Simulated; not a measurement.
Mo (bcc (W type), Im-3m) at seven volumes, LDA in a plane-wave PAW code, scaled uniformly. One row is withheld.

| V (Å³/atom) | P (GPa) |
|---|---|
| 13.707 | 33.91 |
| 14.158 | 20.83 |
| 14.610 | 9.59 |
| 15.062 | 0.00 |
| 15.514 | ? |
| 15.966 | -15.14 |
| 16.418 | -21.07 |

Q: Fit the shown pressures and predict the withheld one.

A: P = (3/2)B₀(x^(7/2) − x^(5/2))[1 + (3/4)(B′ − 4)(x − 1)] with x = (V₀/V)^(2/3). Least squares on the six rows gives V₀ = 15.063 Å³/atom, B₀ = 294 GPa, B′ = 4.26. At V = 15.514, x = 0.9805 and P = -8.15 GPa. The run itself gave -8.17 GPa.

The cell was relaxed with LDA under the symmetry of its start. The run is not spin-polarised.

Potentials: the earlier of the program's two PAW sets. The files were generated under PBE; for other functionals the program regenerates the frozen cores, and for LDA and PBEsol the local potential too.
